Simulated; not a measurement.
# How far is this BW3 from the hull?

Theory: DFT PBE, scalar-relativistic, plane waves, PAW. Settings: cutoff 420 eV, Γ-centred meshes spaced at most about 0.3 Å⁻¹, and about 0.25 Å⁻¹ or finer for metals (2π included), Gaussian smearing. No spin polarisation.

Energies over the elements count from the elements' standard structures at the same level, with no fitted energy shifts.

These are static total energies at zero pressure. Spin–orbit coupling, which can matter for W, is left out.

The competitors are the elements and 5 reference phases of this chemical system (from databases or known types: B2W, B4W, B5W2, BW, BW2), relaxed at the same level; other known phases may be missing.

The candidate was reached from: Co3H type (P6_3/mmc).

```xyz
8
Lattice="3.0166 0.0000 0.0000 -1.5083 2.6125 0.0000 0.0000 0.0000 14.1698" Properties=species:S:1:pos:R:3 pbc="T T T"
B     0.0000    0.0000    0.0000
B     0.0000    0.0000    7.0849
W     0.0000    1.7416    1.2869
W     1.5083    0.8708    8.3718
W     0.0000    1.7416    5.7980
W     1.5083    0.8708   12.8829
W     0.0000    1.7416   10.6273
W     1.5083    0.8708    3.5424
```

Question: Where does it stand against these competitors?

Answer: Not stable. Its formation energy is 0.065 eV/atom. The lowest competing mixture at this composition is this:

```
phase       space group   source  share of atoms  ΔE_f (eV/atom)
    W                 -  element          0.2500           0.000
  BW2  I4/mcm (No. 140)      COD          0.7500          -0.263
```

The mixture lies at -0.197 eV/atom, and the candidate lies 0.26 eV/atom above it. The candidate matches no cell in the subsets of the Crystallography Open Database and the Materials Project at hand. The margin is far too high for a likely synthesis.
